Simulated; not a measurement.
From formation energies to a reaction energy: YAuS2

Theory: DFT PBE, scalar-relativistic, plane waves, PAW. Settings: cutoff 420 eV, Γ-centred meshes spaced at most about 0.3 Å⁻¹, and about 0.25 Å⁻¹ or finer for metals (2π included), Gaussian smearing. No spin polarisation.

Formation energies are uncorrected and refer to the elements' standard structures at the same level.

These are static total energies at zero pressure. These runs have no spin–orbit coupling, which can matter for Au. The reference form of S is held partly by dispersion forces, which this level lacks.

A trial structure of YAuS2 (reached from: perovskite family, infinite layers; relaxed: space group P4/mmm (No. 123), a = 4.877 Å, c = 3.519 Å) has a formation energy of -0.977 eV/atom. At its composition the lowest mixture among the elements and 11 reference phases computed alike (others may be missing) consists of these:

| phase | source | ΔE_f (eV/atom) |
| --- | --- | --- |
| Au2S (Pn-3m) | Materials Project | -0.095 |
| Y2S3 (P2_1/m) | Materials Project | -2.113 |

Question: Write the balanced decomposition and find its energy per atom, per formula unit and per mole of formula units.

Answer: Balancing Y, Au and S gives 2 YAuS2 → Au2S + Y2S3. The left side holds 8 atoms, and the products take 3/8 (Au2S) and 5/8 (Y2S3) of them. The mixture therefore lies at 3/8 × (-0.095) + 5/8 × (-2.113) = -1.356 eV/atom. The reaction energy is -1.356 − (-0.977) = -0.379 eV/atom. Times 4 atoms that is -1.516 eV per YAuS2, and times 96.485 it is -146 kJ per mole of YAuS2. Decomposition is downhill, so the trial structure is unstable against this mixture.
